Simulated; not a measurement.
Question: Monolayer ZrAs4Ge2 (MA2Z4 (octahedral core, outer Z over the far inner Z)-type, P-3m1 in the vacuum cell, 7 atoms) is relaxed with the unnamed program at the PBE level (PAW). What in-plane lattice and thickness result?

Answer: a = 3.864 Å; 10.16 Å between the outermost nuclei.

Electronic character: metallic. Work function: 4.57 eV. Gap with spin–orbit coupling: none.

The layer was typed in or built on a layer type; whether it exists free-standing was not checked. The PBE relaxation kept the symmetry of its start; whether a distortion lowers the energy is not shown. The run is not spin-polarised. Spin–orbit coupling is left out wherever it is not named.

Potentials: the later of the program's two PAW sets.
